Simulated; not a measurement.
LiSiN:
```
LiSiN
1.0
    2.81596     0.00000     0.00000
   -1.40798     2.43869     0.00000
    0.00000     0.00000     9.22919
Li Si N
2 2 2
Direct
  0.33333   0.66667   0.26998
  0.66667   0.33333   0.76998
  0.00000   0.00000   0.01455
  0.00000   0.00000   0.51455
  0.33333   0.66667   0.60629
  0.66667   0.33333   0.10629
```

Cartesian axes are those of the cell as given.

Problem. Give the high-frequency dielectric tensor and the Born effective charge tensors of the independent atoms from DFPT, the unnamed program at the PBEsol level (PAW).

Solution. 
ε∞:
```
11.5  0.00  0.00
0.00  11.5  0.00
0.00  0.00  6.35
```
Z* of atom 1 (Li), rows: field, columns: displacement, in e:
```
0.88  0.00  0.00
0.00  0.88  0.00
0.00  0.00  1.56
```
Z* of atom 3 (Si), rows: field, columns: displacement, in e:
```
2.42  0.00  0.00
0.00  2.42  0.00
0.00  0.00  0.76
```
Z* of atom 5 (N), rows: field, columns: displacement, in e:
```
-3.29   0.00   0.00
 0.00  -3.29   0.00
 0.00   0.00  -2.31
```

Space group P6_3mc. The start of the workflow was typed in or built on a structure type; neither database checked (COD, Materials Project) lists it. Its standing as an ambient phase is unchecked. The cell was relaxed with PBEsol under the symmetry of its start; its stability against distortions is not shown here.

Potentials: the earlier of the program's two PAW sets. The files were generated under PBE; for other functionals the program regenerates the frozen cores, and for LDA and PBEsol the local potential too.
